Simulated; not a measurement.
Input:

LiNbO₃:
Space group R3c, hexagonal axes (No. 161); a = b = 5.133 Å, c = 13.840 Å, α = β = 90.00°, γ = 120.00°

```tsv
atom	site	symmetry	x	y	z
Li	6a	3.	0.0000	0.0000	0.2194
Nb	6a	3.	0.0000	0.0000	0.0007
O	18b	1	0.0092	0.3810	0.2709
```
(The calculation used a cell of 10 atoms; values per cell refer to that cell.)

This is the HSE06-relaxed structure.

### Question
All from HSE06 (plane waves, PAW), unless another level is named. Estimate the band gap.

### Answer
5.13 eV (indirect).

### Question
Next, the gap with spin–orbit coupling?

### Answer
5.08 eV (at the special points and the edges found without it).

### Question
What about the smallest direct gap on the standard path?

### Answer
5.17 eV.

Symmetry was held in the HSE06 relaxation. The run is not spin-polarised. The hybrid was solved on a coarse mesh, the path and, where they were found, the r²SCAN edge points; its band edges are the extreme levels among these. Scalar-relativistic: spin–orbit coupling is off unless named, which matters more the heavier the elements.

Potentials: the later of the program's two PAW sets.
